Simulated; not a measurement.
## V2O5: computed property card

V$_{2}$O$_{5}$:
```xyz
14
Lattice="6.1696 0.0000 0.0000 0.0000 3.5200 0.0000 -0.0015 0.0000 6.9664" Properties=species:S:1:pos:R:3 pbc="T T T"
V      4.5693     0.8800     5.0059
V      1.5987     2.6400     1.9605
V      1.1948     0.8800     6.2845
V      4.9732     2.6400     0.6819
O      4.5712     2.6400     5.6015
O      1.5968     0.8800     1.3650
O      0.2366     0.8800     4.8657
O      5.9314     2.6400     2.1008
O      2.7318     0.8800     5.7549
O      3.4363     2.6400     1.2116
O      0.8828     2.6400     6.7433
O      5.2852     0.8800     0.2231
O      4.1689     0.8800     3.5002
O      1.9991     2.6400     3.4662
```

Space group P2_1/m (No. 11); conventional cell a = 6.1696 Å, b = 3.5200 Å, c = 6.9664 Å, α = γ = 90.00°, β = 90.01°.

Method: LDA (plane waves, PAW). Geometry: relaxed at this level of theory. Other levels are named where they apply.

Cell and energy:

```yaml
volume_per_atom: 10.81 Å³
density: 3.99 g/cm³
Formation energy from the elements (no fitted shifts): -2.34 eV/atom
```

Electronic structure:

```yaml
band_gap: 1.43 eV (indirect)
valence_band_maximum: on the A–E line, 94 % of the way from A (k = -0.500, 0.469, -0.500 in fractions of the reciprocal vectors)
conduction_band_minimum: at B (k = 0.000, 0.000, 0.500 in fractions of the reciprocal vectors)
smallest_direct_gap_on_the_standard_path: 1.75 eV
hole_effective_mass: 1.9, 2.1, 2.8 mₑ (principal values)
```

Dielectric response:

```yaml
Electronic dielectric constant ε∞ (DFPT): 7.39 (xx), 8.49 (yy), 4.83 (zz)
Static dielectric constant ε0 (ions relaxed, cell fixed): 33.3 (xx), 54.6 (yy), 6.89 (zz)
Born charges (a third of the trace): V +5.71 to +5.94, O -2.97 to -1.18 e
```

Phonons:

```yaml
Highest zone-centre frequency (without LO–TO term): 1090 cm^-1
zone_centre_stability: no imaginary mode at Γ
dynamical_stability_on_the_path: unstable, down to 25i cm⁻¹
```

The workflow started from a Materials Project entry (that database holds measured and hypothetical structures alike); the Crystallography Open Database copy checked does not list it. COD files the formula under space group No. 31, 59. Its standing as an ambient phase is unchecked. The cell was relaxed with LDA under the symmetry of its start. The run is not spin-polarised. No Hubbard U is applied. A crystal of weakly bound layers computed without a dispersion correction: the cell and the soft elastic constants depend strongly on that. The references are the lowest solids computed at this level, not always the standard phases (solids in place of the gases).

Potentials: the earlier of the program's two PAW sets. The files were generated under PBE; for other functionals the program regenerates the frozen cores, and for LDA and PBEsol the local potential too.
